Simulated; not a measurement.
Cd₅TeS₄ in space group I-4m2 (No. 119; Pearson symbol tI20) under volume change, plane-wave PAW LDA, shape and atoms relaxed at each volume.

```json
[
 {"V (Å³/atom)": "23.186", "E − E(relaxed) (meV/atom)": "47.9", "P (GPa)": "7.29", "gap on the k-mesh (eV)": "0.64"},
 {"V (Å³/atom)": "23.950", "E − E(relaxed) (meV/atom)": "20.1", "P (GPa)": "4.46", "gap on the k-mesh (eV)": "0.55"},
 {"V (Å³/atom)": "24.715", "E − E(relaxed) (meV/atom)": "4.7", "P (GPa)": "2.04", "gap on the k-mesh (eV)": "0.48"},
 {"V (Å³/atom)": "25.479", "E − E(relaxed) (meV/atom)": "0.0", "P (GPa)": "0.00", "gap on the k-mesh (eV)": "0.41"},
 {"V (Å³/atom)": "26.244", "E − E(relaxed) (meV/atom)": "4.2", "P (GPa)": "-1.73", "gap on the k-mesh (eV)": "0.34"},
 {"V (Å³/atom)": "27.008", "E − E(relaxed) (meV/atom)": "16.0", "P (GPa)": "-3.18", "gap on the k-mesh (eV)": "0.28"},
 {"V (Å³/atom)": "27.772", "E − E(relaxed) (meV/atom)": "34.2", "P (GPa)": "-4.41", "gap on the k-mesh (eV)": "0.21"}
]
```

### Question
What does a third-order Birch–Murnaghan fit give for V₀, B₀ and B′?

### Answer
V₀ = 25.48 Å³/atom, B₀ = 62.4 GPa, B′ = 4.5.

### Question
How does the gap respond to pressure near equilibrium?

### Answer
dE_g/d ln V ≈ -2.3 eV, so dE_g/dP = −(dE_g/d ln V)/B₀ ≈ 37 meV/GPa (for the gap sampled on this mesh).

The workflow started from a Materials Project entry (that database holds measured and hypothetical structures alike); the Crystallography Open Database copy checked does not list it. Whether it is the stable phase at ambient conditions was not checked. The cell was relaxed with LDA under the symmetry of its start; its stability against distortions is not shown here. Spin–orbit coupling is left out wherever it is not named.

Potentials: the later of the program's two PAW sets.
